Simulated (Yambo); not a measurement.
Yambo run on a free-standing MoS₂ monolayer (symmetry P-6m2, slab cell 16.1 Å high). The wavefunctions are PBE (pw.x of Quantum ESPRESSO, ONCV potentials, no spin-orbit coupling) ones on a 6×6×1 mesh (13 occupied bands); a = b = 3.1543 Å, c = 16.1000 Å, α = β = 90.00°, γ = 120.00°.

Yambo input:

```
rim_cut
HF_and_locXC
RandQpts= 1000000
RandGvec= 2 Ry
CUTGeo= "slab z"
EXXRLvcs= 80 Ry
VXCRLvcs= 320 Ry
% QPkrange
 1 | 1 | 13 | 14 |
 4 | 4 | 13 | 14 |
 7 | 7 | 13 | 14 |
%
```

k points by index: 1 = Γ, 4 = M, 7 = K.

The o-*.hf file then holds:

```
#    K-point    Band    Eo [eV]    Ehf [eV]    Vxc [eV]    Vnlxc [eV]
#
    1    13    -0.080749    -1.140252    -15.30499    -16.36449
    1    14    2.838050    7.306190    -15.63180    -11.16366
    4    13    -0.644568    -2.230219    -14.44147    -16.02712
    4    14    2.346750    7.350137    -18.64944    -13.64605
    7    13    0.000000    -0.545456    -16.34414    -16.88960
    7    14    1.777819    5.961918    -17.63101    -13.44691
```
Exchange alone, without screening.

Geometry relaxed with PBE+D3(BJ).
